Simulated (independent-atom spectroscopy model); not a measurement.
X-ray reflectivity of In₂O₃ / GaN

Model calculation of the specular X-ray reflectivity by Parratt recursion with Névot-Croce roughness and Henke factors; no beam divergence or background; θ is the grazing angle of incidence, not 2θ. Photon energy 6930.3 eV; layers from the top.

```
layer  density (g/cm³)  thickness (nm)  roughness of its top (nm)
In₂O₃             6.19            1.67                       0.27
  GaN             6.15       substrate                       0.53
```

(θ (°), log₁₀ R): (0.100, -0.02), (0.150, -0.02), (0.200, -0.03), (0.250, -0.05), (0.300, -0.06), (0.350, -0.09), (0.400, -0.40), (0.450, -0.99), (0.500, -1.32), (0.550, -1.58), (0.600, -1.79), (0.650, -1.98), (0.700, -2.14), (0.750, -2.28), (0.800, -2.42), (0.850, -2.54), (0.900, -2.65), (0.950, -2.76), (1.000, -2.85), (1.050, -2.95), (1.100, -3.03), (1.150, -3.11), (1.200, -3.19), (1.250, -3.27), (1.300, -3.34), (1.350, -3.41), (1.400, -3.48), (1.450, -3.54), (1.500, -3.60), (1.550, -3.66), (1.600, -3.72), (1.650, -3.78), (1.700, -3.84), (1.750, -3.89), (1.800, -3.95), (1.850, -4.01), (1.900, -4.06), (1.950, -4.11), (2.000, -4.17), (2.050, -4.22)

The reflectivity stays below one half from 0.4° on. Away from its ends the grid shows no minima deeper than 0.02 in log₁₀ R, and log₁₀ R is -4.2 at 2.05°.
